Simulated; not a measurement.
Q: ZrRu (CsCl type, Pm-3m) is relaxed with plane-wave PAW PBE. What lattice parameters of the conventional cell result?

A: a = 3.270 Å.

The workflow started from an entry of the Crystallography Open Database (COD). Its standing as an ambient phase is unchecked. Symmetry was held in the PBE relaxation; its stability against distortions is not shown here. No spin polarisation was allowed.

Potentials: the later of the program's two PAW sets.
